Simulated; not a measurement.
Input file for the program:

Input:
```yaml
crystal:
  lattice:
    - [3.4290170756, 0.0, 0.0]
    - [-1.7145085378, 2.9696158975, 0.0]
    - [0.0, 0.0, 7.4025348816]
  atoms:
    - { symbol: B, position: [0.0, 0.5, 0.3333333333] }
    - { symbol: B, position: [0.5, 0.5, 0.6666666667] }
    - { symbol: B, position: [0.5, 0.0, 0.0] }
    - { symbol: As, position: [0.0, 0.5, 0.8333333333] }
    - { symbol: As, position: [0.5, 0.5, 0.1666666667] }
    - { symbol: As, position: [0.5, 0.0, 0.5] }
kpoints:
  mp_grid: { grid: [8, 8, 3] }
  band_path:
    path:
      - [[0.0, 0.0, 0.0], [0.5, 0.0, 0.0], [0.3333333333, 0.3333333333, 0.0], [0.0, 0.0, 0.0], [0.0, 0.0, 0.5], [0.5, 0.0, 0.5], [0.3333333333, 0.3333333333, 0.5], [0.0, 0.0, 0.5]]  # Γ-M-K-Γ-A-L-H-A
      - [[0.5, 0.0, 0.5], [0.5, 0.0, 0.0]]  # L-M
      - [[0.3333333333, 0.3333333333, 0.5], [0.3333333333, 0.3333333333, 0.0]]  # H-K
      - [VBM, CBM]
    npoints: 8
basis: { xc_grid: 2 }
hamiltonian:
  xc: pbesol
  pseudopotentials: { paw: { folder: ./paw }, kind: paw_fr }
magnetization: { noncollinear: true, spin_orbit: true }
scf:
  n_extra_bands: 12
  convergence: { dr2_threshold: 0.0000000001 }
  occupations: { method: gaussian, width: 0.01 }
checkpoint: { write: soc.run }
output: { eigenvalues: true }
```

Output (shortened):

```
Pseudopotentials: kind: paw_fr
Pseudopotential: B, paw, valence charge 3
Pseudopotential: As, paw, valence charge 15
Functional definition: PBEsol
non-collinear run that drives no moment, with spin-orbit …
Crystal: 6 atoms, lattice volume = 75.379 Å³
Basis set: ecut = 420 eV, 1453 PW (Γ), exchange–correlation on 48×48×100 points (8 copies of the dense FFT grid, shifted against one another)
Bands: 66, of which v1, the nominal top of the filled ones, is band 54 counted from 1 (53 counted from 0)
Symmetry: 12 space group operations + 12 with time reversal
k-points: 20 of 192 (time reversal used)
Projection manifold: j_resolved (fully-relativistic pseudo-atomic orbitals)
PAW frozen core: B, regenerated for the run's functional, and the local potential with it
PAW frozen core: As, regenerated for the run's functional, and the local potential with it
Initial density: superposition of atomic densities (chi_scale 0.1, normalization cell, long waves kept (reshape's long-wave potential 0.00 eV rms))
Initial wavefunctions: pseudopotential atomic-orbital guess
Eigensolver: davidson
Functional: x = pbesol(κ = 0.804, μ = 0.12345679012345678), c = pbesol(β = 0.046)
SCF iter   1: F=—  HF=-14896.346648 eV  |F-HF|=—  |Δ(HF+E_count)|=         —  Δρ=6.71e-2  dr2=4.01e0  dr2_m=0.00e0 (ungated)  ethr=3.10e-3  |M|=0.00e0 ∫|m|=0.00e0 μB  |m|>n=0.0e0 m-floor=0.0e0 τ_xc=0.0e0  β_m=0.30  ⟨swp⟩=5.8  Hψ=5544  notcnv=0  defer=2
all-band conjugate gradients solve this SCF's bands
preconditioner: auto → Resta (q_TF=auto, 2.581 Å⁻¹)
spin=Noncollinear: Resta preconditioning applied to the charge; magnetization (m_x, m_y, m_z) channels mix plain (no charge-response kernel on spin).
SCF iter   2: F=—  HF=-14895.661008 eV  |F-HF|=—  |Δ(HF+E_count)|=   6.86e-1  Δρ=4.47e-2  dr2=1.60e0  dr2_m=0.00e0 (ungated)  ethr=3.10e-3  |M|=0.00e0 ∫|m|=0.00e0 μB  |m|>n=0.0e0 m-floor=0.0e0 τ_xc=0.0e0  β_m=0.56  ⟨swp⟩=2.0  Hψ=1700  notcnv=0  defer=114
SCF iter   3: F=—  HF=-14895.210249 eV  |F-HF|=—  |Δ(HF+E_count)|=   4.51e-1  Δρ=9.36e-3  dr2=4.93e-2  dr2_m=0.00e0 (ungated)  ethr=2.97e-3  |M|=0.00e0 ∫|m|=0.00e0 μB  |m|>n=0.0e0 m-floor=0.0e0 τ_xc=0.0e0  β_m=0.67  ⟨swp⟩=2.8  Hψ=1844  notcnv=0  defer=114
SCF iter   4: F=—  HF=-14895.200560 eV  |F-HF|=—  |Δ(HF+E_count)|=   9.69e-3  Δρ=2.37e-3  dr2=4.65e-3  dr2_m=0.00e0 (ungated)  ethr=9.13e-5  |M|=0.00e0 ∫|m|=0.00e0 μB  |m|>n=0.0e0 m-floor=0.0e0 τ_xc=0.0e0  β_m=0.66  ⟨swp⟩=3.2  Hψ=2456  notcnv=0  defer=114
SCF iter   5: F=—  HF=-14895.199158 eV  |F-HF|=—  |Δ(HF+E_count)|=   1.40e-3  Δρ=5.91e-4  dr2=2.04e-4  dr2_m=0.00e0 (ungated)  ethr=8.61e-6  |M|=0.00e0 ∫|m|=0.00e0 μB  |m|>n=0.0e0 m-floor=0.0e0 τ_xc=0.0e0  β_m=0.83  ⟨swp⟩=2.1  Hψ=2420  notcnv=0  defer=114
SCF iter   6: F=—  HF=-14895.199197 eV  |F-HF|=—  |Δ(HF+E_count)|=   3.95e-5  Δρ=1.44e-4  dr2=1.20e-5  dr2_m=0.00e0 (ungated)  ethr=3.77e-7  |M|=0.00e0 ∫|m|=0.00e0 μB  |m|>n=0.0e0 m-floor=0.0e0 τ_xc=0.0e0  β_m=0.91  ⟨swp⟩=2.8  Hψ=2376  notcnv=0  defer=114
SCF iter   7: F=—  HF=-14895.199194 eV  |F-HF|=—  |Δ(HF+E_count)|=   3.08e-6  Δρ=1.90e-5  dr2=1.44e-7  dr2_m=0.00e0 (ungated)  ethr=2.22e-8  |M|=0.00e0 ∫|m|=0.00e0 μB  |m|>n=0.0e0 m-floor=0.0e0 τ_xc=0.0e0  β_m=0.96  ⟨swp⟩=2.0  Hψ=2286  notcnv=0  defer=114
SCF iter   8: F=—  HF=-14895.199194 eV  |F-HF|=—  |Δ(HF+E_count)|=   2.93e-7  Δρ=1.93e-6  dr2=1.71e-9  dr2_m=0.00e0 (ungated)  ethr=2.66e-10  |M|=0.00e0 ∫|m|=0.00e0 μB  |m|>n=0.0e0 m-floor=0.0e0 τ_xc=0.0e0  β_m=0.98  ⟨swp⟩=2.0  Hψ=2386  notcnv=0  defer=114
SCF iter   9: F=-14895.199194 eV  HF=-14895.199194 eV  |F-HF|=5.46e-12  |Δ(HF+E_count)|=   2.37e-9  Δρ=3.42e-7  dr2=8.68e-11  dr2_m=0.00e0 (ungated)  ethr=1.00e-12  |M|=0.00e0 ∫|m|=0.00e0 μB  |m|>n=0.0e0 m-floor=0.0e0 τ_xc=0.0e0  ⟨swp⟩=10.7  Hψ=5594  notcnv=0
SCF 1 converged in 9 iterations: F = -14895.199194 eV  dr2 = 8.68e-11
NSCF: frozen V_eff on 28 k-points
NSCF: frozen V_eff on 28 k-points
NSCF: frozen V_eff on 28 k-points
NSCF: frozen V_eff on 16 k-points
NSCF: frozen V_eff on 9 k-points
NSCF: frozen V_eff on 8 k-points
NSCF: frozen V_eff on 8 k-points
NSCF: frozen V_eff on 8 k-points
NSCF: frozen V_eff on 9 k-points
NSCF: frozen V_eff on 9 k-points
NSCF: frozen V_eff on 5 k-points
NSCF: frozen V_eff on 84 k-points
SCF converged after 9 iterations
Magnetization: |M| = 0.0000 μB,  M = (+0.0000, +0.0000, +0.0000) μB
Absolute magnetization: 0.0000 μB (∫|m|)
  site 0: m = (+0.0000, +0.0000, +0.0000) μB, |m| = 0.0000 μB  (R = 0.87 Å)
  site 1: m = (+0.0000, +0.0000, +0.0000) μB, |m| = 0.0000 μB  (R = 0.87 Å)
  site 2: m = (+0.0000, +0.0000, +0.0000) μB, |m| = 0.0000 μB  (R = 0.87 Å)
  site 3: m = (+0.0000, +0.0000, +0.0000) μB, |m| = 0.0000 μB  (R = 0.87 Å)
  site 4: m = (+0.0000, +0.0000, +0.0000) μB, |m| = 0.0000 μB  (R = 0.87 Å)
  site 5: m = (+0.0000, +0.0000, +0.0000) μB, |m| = 0.0000 μB  (R = 0.87 Å)
Free energy (F): -14895.199194 eV
Harris-Foulkes:  -14895.199194 eV  (|F-HF|=5.46e-12)
Internal energy: -14895.199194 eV  (E = F + TS)
E sigma→0 (E₀):  -14895.199194 eV
Fermi energy:    12.518599 eV
--- Per-component energies (eV) ---
  E_band       = -594.611691
  E_kinetic    = 436.743287
  E_local      = -5544.891587  (includes V_loc(G=0)·N_el)
  E_nonlocal   = -1146.377421
  E_hartree    = 3174.993298
  E_xc         = -307.794833
  E_vxc        = -337.026295  (∫ρ·V_xc dr)
  E_paw        = -6142.402615  (= ΣΔE_a)
  E_vpaw       = -353.046130  (= ΣTr[D̂ρ^β])
  E_aug_tail   = -0.000014  (compensation charges beyond the density's cutoff)
  E_ewald      = -5368.422790
  E_core_change = 2.953481  (= ΣΔE_core)
  E_smearing   =  0.000000  (= −TS)
  E_closure    = 0.000000  (closes the sum)
  Σ components = -14895.199194   (vs F -14895.199194, Δ=0.00e0)
  [band-id]    e_kinetic+e_local+e_nonlocal+2·e_hartree+e_vxc+e_vpaw+e_augmentation_tail = -594.611564   (vs E_band -594.611691, Δ=1.27e-4)
--- Band table (eV; the first three rows and the last of 20) ---
  k-point 0: bands = ["-24.5118", "-24.5118", "-24.5063", "-24.5063", "-24.5016", "-24.5016", "-24.4906", "-24.4906", "-24.4899", "-24.4899", "-24.4897", "-24.4897", "-23.7905", "-23.7905", "-23.7887", "-23.7887", "-23.7740", "-23.7740", "-23.7715", "-23.7715", "-23.7692", "-23.7692", "-23.7650", "-23.7650", "-23.7636", "-23.7636", "-23.7617", "-23.7617", "-23.7572", "-23.7572", "-4.0970", "-4.0970", "-1.6737", "-1.6737", "-1.6736", "-1.6736", "5.8043", "5.8043", "5.8050", "5.8050", "7.9151", "7.9151", "10.1622", "10.1622", "10.2513", "10.2513", "11.0455", "11.0455", "11.1630", "11.1630", "11.4104", "11.4104", "12.3652", "12.3652", "14.4886", "14.4886", "14.4933", "14.4933", "14.9700", "14.9700", "15.2964", "15.2964", "15.3336", "15.3336", "15.8182", "15.8182"]
  k-point 1: bands = ["-24.5123", "-24.5101", "-24.5089", "-24.5048", "-24.5027", "-24.5008", "-24.4907", "-24.4904", "-24.4903", "-24.4902", "-24.4895", "-24.4894", "-23.7939", "-23.7931", "-23.7837", "-23.7830", "-23.7776", "-23.7765", "-23.7723", "-23.7715", "-23.7692", "-23.7665", "-23.7663", "-23.7657", "-23.7626", "-23.7622", "-23.7622", "-23.7598", "-23.7591", "-23.7576", "-3.8225", "-3.8225", "-3.0048", "-3.0048", "-0.0139", "-0.0138", "3.2781", "3.2781", "8.1789", "8.2008", "8.6577", "8.6684", "8.9875", "9.0232", "10.9993", "11.0728", "11.1034", "11.1177", "11.1948", "11.1973", "11.2745", "11.3150", "11.4585", "11.5321", "14.2844", "14.2874", "14.6727", "14.7400", "15.0804", "15.0855", "15.0955", "15.0990", "15.3831", "15.3836", "16.5090", "16.5834"]
  k-point 2: bands = ["-24.5119", "-24.5109", "-24.5062", "-24.5062", "-24.5024", "-24.5010", "-24.4906", "-24.4903", "-24.4899", "-24.4893", "-24.4892", "-24.4889", "-23.7903", "-23.7903", "-23.7899", "-23.7866", "-23.7759", "-23.7731", "-23.7711", "-23.7710", "-23.7705", "-23.7674", "-23.7665", "-23.7637", "-23.7629", "-23.7625", "-23.7612", "-23.7609", "-23.7569", "-23.7569", "-3.8728", "-3.8728", "-1.4646", "-1.4640", "-1.4614", "-1.4614", "5.6345", "5.6697", "5.9504", "5.9637", "7.3874", "7.4501", "9.0096", "9.0203", "9.4156", "9.4607", "10.0809", "10.0991", "10.5263", "10.5476", "10.7923", "10.8269", "11.7584", "11.8590", "14.3599", "14.3771", "15.2409", "15.2437", "15.3458", "15.3756", "15.6811", "15.7137", "15.9242", "15.9467", "16.3908", "16.3921"]
  k-point 19: bands = ["-24.5086", "-24.5085", "-24.5067", "-24.5040", "-24.5030", "-24.5029", "-24.4891", "-24.4883", "-24.4878", "-24.4869", "-24.4863", "-24.4853", "-23.7915", "-23.7889", "-23.7870", "-23.7808", "-23.7792", "-23.7756", "-23.7736", "-23.7726", "-23.7689", "-23.7643", "-23.7622", "-23.7614", "-23.7578", "-23.7571", "-23.7570", "-23.7565", "-23.7554", "-23.7544", "-0.6900", "-0.6891", "0.0083", "0.0111", "0.4708", "0.4716", "2.6766", "2.6834", "4.0058", "4.0207", "4.9175", "4.9343", "5.5955", "5.6513", "5.9754", "6.0308", "7.1103", "7.1200", "7.8505", "7.8630", "8.6527", "8.6692", "10.2780", "10.3216", "14.3102", "14.3304", "14.8710", "14.8831", "15.7557", "15.7875", "15.9167", "15.9242", "17.3372", "17.3646", "17.6132", "17.6519"]
  band table: 66 of 66 bands, residual norms ≤ 1.0e-3 eV
```

Cost: very roughly 2.1 core-minutes on shared cores.

Space group P6_422. The start of the workflow was typed in or built on a structure type; neither database checked (COD, Materials Project) lists it. It is not the phase usual at ambient conditions (space group No. 216). The cell was relaxed with PBEsol under the symmetry of its start; of distortions, only those at the zone centre were tested. Its formation energy is positive at this level, so the cell may be metastable or incomplete.

Potentials: the earlier of the program's two PAW sets. The files were generated under PBE; for other functionals the program regenerates the frozen cores, and for LDA and PBEsol the local potential too.

The program is a plane-wave DFT code.
